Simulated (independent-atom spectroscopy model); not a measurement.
Simulated ion backscattering from a thin film (Rutherford cross sections with L'Ecuyer screening, mean atomic weights, no energy loss or resonances); ideal resolution, and atoms about as light as the ion give no peak. Conditions: 2 MeV ⁴He ions, scattering angle 170°.

Question: Which composition gives this spectrum?

```csv
energy (keV),relative intensity
1525,100.0
1607,58.2
1787,49.4
```

In this model the signal per atom, relative to the largest, is 0.225 for the peak at 1525, 0.295 for the peak at 1607, 1.00 for the peak at 1787.

A. PrNiGe₃
B. Pr₃Ni₄Ge₄
C. PrNiGe₂
D. PrNi₉Ge₄

Answer: D. Assignments: 1525 Ni, 1607 Ge, 1787 Pr. Intensity over signal per atom gives Ni 100.0/0.225 ≈ 440, Ge 58.2/0.295 ≈ 200, Pr 49.4/1.00 ≈ 49, in the ratio 9 : 4 : 1.
